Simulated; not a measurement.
**What a change of settings does to a run on BPt**

Structure from Materials Project entry mp-1096829 (possibly hypothetical), not relaxed further.

First run: DFT, PBE, all-electron PAW with datasets made for the crystal, scalar-relativistic.

Command: `dft run input.yaml --threads 1 --pin off --max-ram 4096MiB --backend cpu --events-out ev --progress --plain --runs-dir out` The run took about 19 s on 1 thread of a shared machine.

```yaml
crystal:
  lattice:
    - [3.2294277022, 0.0, 0.0]
    - [-1.6147138511, 2.7967664298, 0.0]
    - [0.0, 0.0, 5.261273]
  atoms:
    - { symbol: B, position: [0.6666666667, 0.3333333333, 0.75] }
    - { symbol: B, position: [0.3333333333, 0.6666666667, 0.25] }
    - { symbol: Pt, position: [0.0, 0.0, 0.0] }
    - { symbol: Pt, position: [0.0, 0.0, 0.5] }
kpoints:
  mp_grid: { grid: [12, 12, 6] }
  band_path:
    path:
      - [0.0, 0.0, 0.0]
      - [0.5, 0.0, 0.0]
      - [0.3333333333, 0.3333333333, 0.0]
      - [0.0, 0.0, 0.0]
      - [0.0, 0.0, 0.5]
      - [0.5, 0.0, 0.5]
      - [0.3333333333, 0.3333333333, 0.5]
      - [0.0, 0.0, 0.5]
      - [0.5, 0.0, 0.5]
    npoints: 8
scf:
  occupations: { method: fermi_dirac, width: 0.05 }
hamiltonian:
  xc: pbe
  pseudopotentials: { kind: all_electron, datasets: crystal }
output:
  forces: true
  stress: true
  eigenvalues: true
  efg: { contact_densities: true }
```

Result: converged; pressure -1.05 GPa; no gap on the k mesh; 9 SCF iterations.

Spin–orbit coupling is left out, though it moves levels of the heavy atoms by tenths of an eV or more.

The input is then changed:

```diff
@@ -9,6 +9,7 @@
     - { symbol: Pt, position: [0.0, 0.0, 0.0] }
     - { symbol: Pt, position: [0.0, 0.0, 0.5] }
+  symmetry: { detect: false }
 kpoints:
-  mp_grid: { grid: [12, 12, 6] }
+  mp_grid: { grid: [6, 6, 3] }
   band_path:
     path:
@@ -28,4 +29,5 @@
   xc: pbe
   pseudopotentials: { kind: all_electron, datasets: crystal }
+  hubbard: { sites: [{ species: Pt, l: d, u_eff: 2.0 }], double_counting: fll }
 output:
   forces: true
```

Problem. Predict the outcome of the changed run.

Solution. It was refused before any iteration. The program says:
```
Error: 2 input errors — fix all and re-run
  2. hamiltonian.pseudopotentials.datasets: crystal with hamiltonian.hubbard without hamiltonian.hubbard.projectors: augmentation-sphere — beside datasets made for the crystal a Hubbard term projects on shells inside the augmentation spheres: set hamiltonian.hubbard.projectors: augmentation-sphere, with a U that was fitted under it, at the same cutoff radius
```
